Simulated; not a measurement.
Ti4HSe8 in space group P3m1 (No. 156; Pearson symbol hP13), plane-wave PAW PBE+D3(BJ), all energies at zero smearing, with the estimated change up to a 700 eV cutoff added, with one set of potentials and settings (totals compare only within such a set). Cell of 13 atoms (8 Se, 4 Ti, 1 H): -53785.050 eV.

| element | reference phase | E (eV/atom) |
|---|---|---|
| Se | P3_121, 3 atoms in the cell | -5469.4069 |
| Ti | P6/mmm, 3 atoms in the cell | -2500.3009 |
| H | Cmce, 4 atoms in the cell | -15.9001 |

Formation energy per atom, worked out: (-53785.050 − 8×(-5469.4069) − 4×(-2500.3009) − 1×(-15.9001))/13 = -0.976 eV/atom (-94 kJ per mol of atoms), at 0 K, without zero-point energy or fitted corrections.

A made-up cell: these elements were put on the sites of a structure type; neither database checked (COD, Materials Project) lists it. Its standing as an ambient phase is unchecked. The cell was relaxed with PBE+D3(BJ) under the symmetry of its start; whether a distortion lowers the energy is not shown. The run is not spin-polarised. The references are the lowest solids computed at this level, not always the standard phases (solids in place of the gases).

Potentials: the later of the program's two PAW sets.
